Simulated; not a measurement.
# LiPb: lifting an adatom of C

LiPb, Pm-3m, a = 3.576 Å. The structure is a COD entry; whether it is the stable form wasn't checked. The program: PBE, PAW, 420 eV, Γ-centred 8×8×1 mesh on 7 atoms, Gaussian smearing 0.10 eV; no spin polarisation. One C atom per 1×1 cell of the (100) face (slab of 6 planes, Pb on top, held rigid) is raised along the normal at one place in the plane; the height is over the top plane, neighbouring adatoms stand 3.58 Å apart, and y is the energy over the lowest row.

| height (Å) | y (eV) | force (eV/Å) |
| --- | --- | --- |
| -0.32 | 1.843 | 9.23 |
| -0.07 | 0.389 | 3.12 |
| 0.23 | 0.000 | 0.01 |
| 0.53 | 0.156 | -0.79 |
| 0.93 | 0.579 | -1.29 |
| 1.43 | ? | ? |
| 2.23 | 2.859 | -1.60 |
| 3.23 | 3.913 | -0.59 |

Q: Fit a Morse curve y = D[1 − e^(−α(z − z0))]² to the other rows, give the force constant, and predict the missing row.

A: Least squares gives D = 4.998 eV, α = 0.7381 1/Å, z0 = 0.3150 Å; the force constant is 2Dα² = 5.45 eV/Å². The computed force vanishes near 0.23 Å, not at z0, so the tail has pulled the fit off the well. At z = 1.43: e^(−α(z − z0)) = 0.4391, y = 1.572 eV and the force −2Dα e(1 − e) = -1.82 eV/Å (computed -1.87). The run gave 1.352 eV, so the fit is 0.220 eV too high, 5.6 % of the span of the series, against an rms of 0.072 eV on the fitted rows. The wall under the minimum and the tail ask for different α. D is the plateau of the fit; the highest row has reached 78 % of it, and without spin the far atom lies too high, so D overstates the binding.

Wall time of the runs, where recorded: PBE cell relaxation (2 atoms), 3.5 s on 2 threads of Intel Xeon 6975P-C (Granite Rapids); PBE single point (8 runs), 13 s to 2.5 min each on 1 to 4 threads (processor not recorded); PBE relaxation (2 runs, 6 to 7 atoms), 44 to 55 s each on one thread (processor not recorded). Each time covers all that its run computed. Some hosts were shared, and the program was a development build.
